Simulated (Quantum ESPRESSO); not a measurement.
Field gradients of CaHCl from PBE PAW (JTH datasets; density from pw.x of a modified build of Quantum ESPRESSO, gradients reconstructed from it by a script), 30 Ha, k-mesh 6×6×4 through Γ:

```
CELL_PARAMETERS angstrom
      3.81668     0.00000     0.00000
      0.00000     3.81668     0.00000
      0.00000     0.00000     6.90281
ATOMIC_POSITIONS crystal
  Ca 0.00000 0.50000 0.80213
  Ca 0.50000 0.00000 0.19787
  H  0.50000 0.50000 0.00000
  H  0.00000 0.00000 0.00000
  Cl 0.50000 0.00000 0.65284
  Cl 0.00000 0.50000 0.34716
```
The cell was made here from a computed Materials Project entry: Ca1 and its equivalents moved by 0.04 Å along (0.00, 0.00, -1.00), space group kept. The parent is CaHCl in P4/nmm; whether this form has been observed was not checked. Stability against distortions was not tested.

Vzz is the sum of three terms, each taken along its main axis: the smooth valence density, the ions (nucleus and frozen core) with the augmentation charges of all other spheres, and the all-electron minus smooth density in the atom's own sphere. The split hangs on the datasets.  Cores are frozen. Against all-electron runs on small test molecules, this scheme's |Vzz| missed by −3 to −9 % on Cl. Ca had no test against all-electron runs.

```
site             smooth valence density  ions and other spheres  own sphere  Vzz (a.u.)
---------------  ----------------------  ----------------------  ----------  ----------
Ca (atoms 1, 2)                   0.036                  -0.035  (withheld)  (withheld)
Cl (atoms 5, 6)                   0.031                  -0.041  (withheld)  (withheld)
```

Problem. Some entries are withheld; supply them.

Solution. 
- Ca (atoms 1, 2), own sphere: 0.080
- Ca (atoms 1, 2), Vzz (a.u.): 0.080
- Cl (atoms 5, 6), own sphere: -0.189
- Cl (atoms 5, 6), Vzz (a.u.): -0.199
